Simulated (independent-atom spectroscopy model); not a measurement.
# TiSi₂: electron backscattering and penetration

Material: TiSi₂, density 4.02 g/cm³ (nominal value). Monte Carlo simulation with 6000 electron tracks, free-atom Dirac elastic cross sections and the Joy-Luo stopping power; no straggling, secondaries or channelling.

Beam tilt 45° from the normal.

```tsv
beam (keV)	backscatter coefficient	mean exit energy / beam energy	depth holding 99 % of tracks (nm)	median deposition depth (nm)	radius holding 90 % of exits (nm)
3	0.32	0.67	90	26	58
7	0.32	0.69	350	100	230
15	0.33	0.69	1300	380	840
```

Run: 0.98 s of CPU time on 1 thread of Intel(R) Xeon(R) Processor @ 2.60GHz (shared host), peak memory 0.87 GiB.
